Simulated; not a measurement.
With r²SCAN+D4 (plane waves, PAW), WSe2 in the hexagonal phase (P-6m2; W on 1a, Se on 2h) relaxes to a = 3.300 Å, c = 7.261 Å. W has 6 nearest neighbours from 2.53 Å (trigonal prismatic); Se has 3 nearest neighbours from 2.53 Å (trigonal pyramidal). Against the elements it lies at -0.60 eV/atom, with no fitted shifts.

It is gapped at this level: 1.53 eV (indirect). The valence maximum lies at A and the conduction minimum on the K–Γ line, 47 % of the way from K (6 equivalent valleys). Electrons at the band edge weigh 0.54, 0.61, 0.68 mₑ (principal values). The hole mass is 0.73, 1.5, 1.5 mₑ (principal values).

The first step of the workflow began from a Materials Project structure, measured or hypothetical; the Crystallography Open Database copy checked does not list it. It is not the phase usual at ambient conditions (space group No. 194). The cell keeps a stress of up to 0.2 GPa. Symmetry was held in the r²SCAN+D4 relaxation; its stability against distortions is not shown here. No spin polarisation was allowed. The references are the lowest solids computed at this level, not always the standard phases. Scalar-relativistic: spin–orbit coupling is off unless named, which matters more the heavier the elements.

Potentials: the later of the program's two PAW sets.
